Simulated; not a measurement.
CmAg2 in the MoSi2-type structure

Computed with an electronic-structure code (plane waves, PAW, 420 eV cutoff): PBE+U (U_eff = 4 eV on Cm 5f), scalar-relativistic, collinear spin, 10×10×5 k-mesh, Gaussian smearing of 0.05 eV; PAW files: the program's generated set soft_2.

```cif
data_structure
_symmetry_space_group_name_H-M 'P 1'
_symmetry_Int_Tables_number 1
_cell_length_a 5.4818
_cell_length_b 5.4818
_cell_length_c 10.9630
_cell_angle_alpha 139.432
_cell_angle_beta 139.432
_cell_angle_gamma 58.722
_cell_volume 138.03
loop_
_atom_site_label
_atom_site_type_symbol
_atom_site_fract_x
_atom_site_fract_y
_atom_site_fract_z
_atom_site_occupancy
Cm1 Cm 0.00000 0.00000 0.00000 1
Ag1 Ag 0.32634 0.32634 0.00000 1
Ag2 Ag 0.67366 0.67366 0.00000 1
Cm2 Cm 0.00000 0.00000 0.50000 1
Ag3 Ag 0.32634 0.32634 0.50000 1
Ag4 Ag 0.67366 0.67366 0.50000 1
```

The cell came from substitution into a structure type; no database entry of this phase was matched, which doesn't show that none exists.

Magnetic state: antiferromagnetic, site spin moments Cm 6.99, -6.99 μB.

Which orbitals carry the states at the Fermi level, and how many states are there?

Within 0.1 eV of it: Cm 6d 68 %, Ag 5s 11 %, Cm 7s 10 % (shares among the projected shells; no valence p shell of Cm is among them; no valence p shell of Ag is among them). The density of states at the Fermi level is about 2.6 states/eV per cell, averaged over 0.3 eV.

Density of states (tetrahedra, averaged over 0.5 eV; states/eV per cell of 6 atoms; energy in eV from the Fermi level; projections on Löwdin-orthogonalised atomic orbitals, summed over sites):

```csv
E,total,Ag 4d up,Ag 4d down,Cm 5f up,Cm 5f down,Cm 6d up,Cm 7s,Ag 5s
-6.60,0.2,0.0,0.0,0.0,0.0,0.0,0.1,0.1
-6.10,19.5,1.5,1.5,7.9,7.9,0.0,0.3,0.4
-5.60,17.6,3.3,3.3,4.7,4.7,0.3,0.5,0.6
-5.10,31.0,13.0,13.0,1.0,1.0,0.7,0.3,1.1
-4.60,21.4,9.9,9.9,0.3,0.3,0.3,0.3,0.2
-4.10,20.6,9.7,9.7,0.2,0.2,0.1,0.2,0.2
-3.60,1.7,0.5,0.5,0.0,0.0,0.1,0.2,0.4
-3.10,1.9,0.3,0.3,0.0,0.0,0.2,0.2,0.6
-2.60,1.8,0.2,0.2,0.0,0.0,0.3,0.2,0.6
-2.10,2.4,0.2,0.2,0.0,0.0,0.5,0.2,0.8
-1.60,3.0,0.2,0.2,0.0,0.0,0.7,0.2,1.0
-1.10,2.5,0.1,0.1,0.0,0.0,0.7,0.2,0.5
-0.60,2.6,0.1,0.1,0.0,0.0,0.8,0.3,0.3
-0.10,2.6,0.1,0.1,0.0,0.0,0.7,0.2,0.2
0.40,2.5,0.1,0.1,0.0,0.0,0.8,0.1,0.2
0.90,3.9,0.1,0.1,0.1,0.1,1.3,0.2,0.2
1.40,5.5,0.1,0.1,0.5,0.5,1.5,0.4,0.3
1.90,10.4,0.1,0.1,2.7,2.7,1.6,0.4,0.3
2.40,23.5,0.1,0.1,9.5,9.5,1.5,0.3,0.2
2.90,5.8,0.1,0.1,0.6,0.6,1.5,0.3,0.3
3.40,4.3,0.1,0.1,0.2,0.2,1.0,0.2,0.6
3.90,4.4,0.1,0.1,0.1,0.1,1.1,0.1,0.7
4.40,2.7,0.0,0.0,0.0,0.0,0.9,0.0,0.2
4.90,0.7,0.0,0.0,0.0,0.0,0.1,0.0,0.1
5.40,1.3,0.0,0.0,0.0,0.0,0.2,0.0,0.2
5.90,2.4,0.0,0.0,0.0,0.0,0.4,0.3,0.3
```

For elements this heavy, spin–orbit coupling would shift levels and gaps; it isn't included here. The run wasn't fully tested for a lower electronic state. Site moments are of spin, integrated over atomic spheres.

Run time: the run behind this (6 atoms in its input, 2 SCF iterations) needed 7.8 min of wall time on 2 threads (processor not recorded). The program was a development build.
